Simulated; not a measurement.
TePb (zinc blende, F-43m) at seven volumes, plane-wave PAW LDA, scaled uniformly. One row is withheld.

| V (Å³/atom) | P (GPa) |
|---|---|
| 41.126 | 3.44 |
| 42.481 | 2.11 |
| 43.837 | 0.97 |
| 45.193 | 0.00 |
| 46.549 | -0.83 |
| 47.905 | ? |
| 49.260 | -2.14 |

Q: Fit the shown pressures and predict the withheld one.

A: P = (3/2)B₀(x^(7/2) − x^(5/2))[1 + (3/4)(B′ − 4)(x − 1)] with x = (V₀/V)^(2/3). Least squares on the six rows gives V₀ = 45.193 Å³/atom, B₀ = 29.8 GPa, B′ = 4.26. At V = 47.905, x = 0.9619 and P = -1.53 GPa. The run itself gave -1.54 GPa.

The cell is a constructed one: a structure type filled with these elements; neither database checked (COD, Materials Project) lists it. It is not the phase usual at ambient conditions (space group No. 225). Symmetry was held in the LDA relaxation. At this level the phase is mechanically unstable. Scalar-relativistic: spin–orbit coupling is off unless named, which matters more the heavier the elements.

Potentials: the later of the program's two PAW sets.
